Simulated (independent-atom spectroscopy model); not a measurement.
Calculated thin-foil intensities (RBEB ionisation, xraylib yields and rates) for an ideal detector. Only a fixed set of main lines is modelled (Kα, Kβ; from Sc Lℓ, Lη, Lα, Lβ1-4,6,15, Lγ1-3; from Gd Mα and Mβ, which are rough), and Siegbahn partners within 80 eV are merged at their weighted mean. Lines under 0.5 % are left out. Conditions: 60 keV beam, spectrum up to 10 keV.

Task: Every element of the compound shows at least one peak. Which elements are present, and in what ratio?

```tsv
energy (keV)	relative intensity
1.037	3.4
1.068	1.3
1.188	69.3
1.219	29.2
1.291	3.8
2.121	100.0
2.203	53.4
4.289	1.1
4.838	26.9
5.263	11.7
5.276	1.8
5.363	2.7
5.613	4.3
6.054	1.9
6.335	1.0
8.494	2.4
9.628	4.8
9.713	42.5
9.876	40.9
```

In this model the signal per atom, relative to the largest, is 0.693 for the peak at 1.188, 1.00 for the peak at 2.121, 0.537 for the peak at 4.838.

Result: CeGe₂Au₂. Assignments: 1.037 Ge Lℓ, 1.068 Ge Lη, 1.188 Ge Lα1,2, 1.219 Ge Lβ1, 1.291 Ge Lβ3,4, 2.121 Au Mα1,2, 2.203 Au Mβ, 4.289 Ce Lℓ, 4.838 Ce Lα1,2, 5.263 Ce Lβ1, 5.276 Ce Lβ4, 5.363 Ce Lβ3, 5.613 Ce Lβ2,15, 6.054 Ce Lγ1, 6.335 Ce Lγ2,3, 8.494 Au Lℓ, 9.628 Au Lα2, 9.713 Au Lα1, 9.876 Ge Kα1,2. Intensity over signal per atom gives Ge 69.3/0.693 ≈ 100, Au 100.0/1.00 ≈ 100, Ce 26.9/0.537 ≈ 50, in the ratio 2 : 2 : 1.
